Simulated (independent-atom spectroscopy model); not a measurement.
# X-ray reflectivity of WS₂ / C / ZnO / In₂O₃ / Si

Simulated: specular X-ray reflectivity by Parratt recursion with Névot-Croce roughness and Henke factors; no beam divergence or background; θ is the grazing angle of incidence, not 2θ. Photon energy 8047.8 eV; layers from the top.

| layer | density (g/cm³) | thickness (nm) | roughness of its top (nm) |
| --- | --- | --- | --- |
| WS₂ | 6.51 | 20.1 | 0.53 |
| C | 1.87 | 25.6 | 0.96 |
| ZnO | 4.85 | 16.5 | 0.59 |
| In₂O₃ | 6.24 | 5.25 | 0.91 |
| Si | 2.33 | substrate | 0.41 |

(θ (°), log₁₀ R): (0.060, -0.01), (0.070, -0.01), (0.080, -0.01), (0.090, -0.02), (0.100, -0.02), (0.110, -0.02), (0.120, -0.02), (0.130, -0.03), (0.140, -0.03), (0.150, -0.03), (0.160, -0.03), (0.170, -0.04), (0.180, -0.04), (0.190, -0.04), (0.200, -0.04), (0.210, -0.05), (0.220, -0.05), (0.230, -0.07), (0.240, -0.06), (0.250, -0.07), (0.260, -0.07), (0.270, -0.08), (0.280, -0.09), (0.290, -0.12), (0.300, -0.20), (0.310, -0.12), (0.320, -0.15), (0.330, -0.19), (0.340, -0.28), (0.350, -0.45), (0.360, -0.51), (0.370, -0.66), (0.380, -1.16), (0.390, -1.60), (0.400, -1.04), (0.410, -1.00), (0.420, -1.46), (0.430, -2.52), (0.440, -1.20), (0.450, -0.88), (0.460, -0.83), (0.470, -0.97), (0.480, -1.31), (0.490, -1.72), (0.500, -1.64), (0.510, -1.51), (0.520, -1.64), (0.530, -2.15), (0.540, -3.50), (0.550, -2.11), (0.560, -1.75), (0.570, -1.76), (0.580, -2.10), (0.590, -3.54), (0.600, -2.39), (0.610, -1.77), (0.620, -1.54), (0.630, -1.52), (0.640, -1.67), (0.650, -1.97)

The reflectivity stays below one half from 0.35° on. Away from its ends the grid shows 6 minima deeper than 0.02 in log₁₀ R, and log₁₀ R is -2.0 at 0.65°.
